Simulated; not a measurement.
A starting guess for Sc:

```yaml
crystal:
  lattice:
    - [3.31000, 0.00000, 0.00000]
    - [-1.65500, 2.86654, 0.00000]
    - [0.00000, 0.00000, 5.27614]
  atoms:
    - { symbol: Sc, position: [0.33333, 0.66667, 0.75000] }
    - { symbol: Sc, position: [0.66667, 0.33333, 0.25000] }
```

### Question
What pressure does PBE+D3(BJ) (plane waves, PAW) find here?

### Answer
-3.3 GPa.

### Question
Cell and atoms are relaxed under the start's symmetry. What changes?

### Answer
The volume shrinks by 6.3 % and the energy changes by -20 meV/atom; space group P6_3/mmc. Structure at the end of this first relaxation, on a coarse k-mesh:
```yaml
crystal:
  lattice:
    - [3.26676, 0.00000, 0.00000]
    - [-1.63338, 2.82910, 0.00000]
    - [0.00000, 0.00000, 5.07464]
  atoms:
    - { symbol: Sc, position: [0.33333, 0.66667, 0.75000] }
    - { symbol: Sc, position: [0.66667, 0.33333, 0.25000] }
```

The PBE+D3(BJ) relaxation kept the symmetry of its start. No spin polarisation was allowed. The pairwise dispersion correction was not fitted to metals.

Potentials: the earlier of the program's two PAW sets.
